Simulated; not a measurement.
Input:

SnS:
```yaml
crystal:
  lattice:
    - [8.43506, 0.00000, 0.00000]
    - [0.00000, 3.90711, 0.00000]
    - [0.00000, 0.00000, 6.25970]
  atoms:
    - { symbol: Sn, position: [0.48590, 0.25000, 0.73623] }
    - { symbol: Sn, position: [0.98590, 0.25000, 0.76377] }
    - { symbol: Sn, position: [0.51410, 0.75000, 0.26377] }
    - { symbol: Sn, position: [0.01410, 0.75000, 0.23623] }
    - { symbol: S, position: [0.67466, 0.25000, 0.08403] }
    - { symbol: S, position: [0.17466, 0.25000, 0.41597] }
    - { symbol: S, position: [0.32534, 0.75000, 0.91597] }
    - { symbol: S, position: [0.82534, 0.75000, 0.58403] }
```

This is the r²SCAN-relaxed structure. x, y and z are the axes in which the lattice vectors are written.

Task: All from plane-wave PAW r²SCAN, unless another level is named. Predict the gap with spin–orbit coupling.

Result: 1.04 eV.

Task: Next, the electron effective mass?

Result: 0.33, 0.37, 0.71 mₑ (principal values).

Task: What about the HSE06 gap on the r²SCAN cell?

Result: 1.27 eV.

Task: And the valence-band maximum?

Result: on the Y–Γ line, 58 % of the way from Y (k = 0.000, 0.208, 0.000 in fractions of the reciprocal vectors).

Space group Pnma. The r²SCAN relaxation kept the symmetry of its start. The volume moved by 53 % from the start of the relaxation. Spin–orbit coupling is left out wherever it is not named.

Potentials: the later of the program's two PAW sets.
